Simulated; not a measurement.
Si2W (MoSi2 or CaC2 type, I4/mmm) at seven volumes, plane-wave PAW LDA, shape and atoms relaxed at each. One row is withheld.

```
V (Å³/atom)  P (GPa)
-----------  -------
11.964         27.58
12.358         16.88
12.753          7.76
13.147          0.00
13.542             ?
13.936        -12.22
14.331        -16.97
```

Question: Fit the shown pressures and predict the withheld one.

Answer: Third-order Birch–Murnaghan: P = (3/2)B₀(x^(7/2) − x^(5/2))[1 + (3/4)(B′ − 4)(x − 1)] with x = (V₀/V)^(2/3). Least squares on the six rows gives V₀ = 13.148 Å³/atom, B₀ = 237.8 GPa, B′ = 4.37. At V = 13.542, x = 0.9805 and P = -6.58 GPa. The run itself gave -6.61 GPa.

The cell was relaxed with LDA under the symmetry of its start. No spin polarisation was allowed. Scalar-relativistic: spin–orbit coupling is off unless named, which matters more the heavier the elements.

Potentials: the earlier of the program's two PAW sets. The files were generated under PBE; for other functionals the program regenerates the frozen cores, and for LDA and PBEsol the local potential too.
